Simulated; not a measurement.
MgS in space group P4/nmm (No. 129; Mg on 2c, S on 2a) under volume change, PBE+D3(BJ) in a plane-wave PAW code, shape and atoms relaxed at each volume.

```tsv
V (Å³/atom)	E − E(relaxed) (meV/atom)	P (GPa)	gap on the k-mesh (eV)
22.542	4.7	0.76	1.27
23.285	?	?	?
24.028	0.4	0.20	1.50
24.771	0.0	0.00	1.61
25.514	0.4	-0.17	1.72
26.257	1.3	-0.27	1.83
27.001	?	?	?
```

### Question
Some entries are withheld; supply them.

### Answer

- 27.001, E − E(relaxed) (meV/atom): 2.7
- 27.001, P (GPa): -0.40
- 27.001, gap on the k-mesh (eV): 1.92
- 23.285, E − E(relaxed) (meV/atom): 1.9
- 23.285, P (GPa): 0.45
- 23.285, gap on the k-mesh (eV): 1.39

### Question
What does a third-order Birch–Murnaghan fit give for V₀, B₀ and B′?

### Answer
V₀ = 24.77 Å³/atom, B₀ = 6.0 GPa, B′ = 6.3.

### Question
How does the gap respond to pressure near equilibrium?

### Answer
dE_g/d ln V ≈ 3.6 eV, so dE_g/dP = −(dE_g/d ln V)/B₀ ≈ -610 meV/GPa (for the gap sampled on this mesh).

The cell is a constructed one: a structure type filled with these elements; neither database checked (COD, Materials Project) lists it. COD files the formula under space group No. 225, so this cell is another polymorph or a model. Its standing as an ambient phase is unchecked. Symmetry was held in the PBE+D3(BJ) relaxation; its stability against distortions is not shown here.

Potentials: the later of the program's two PAW sets.
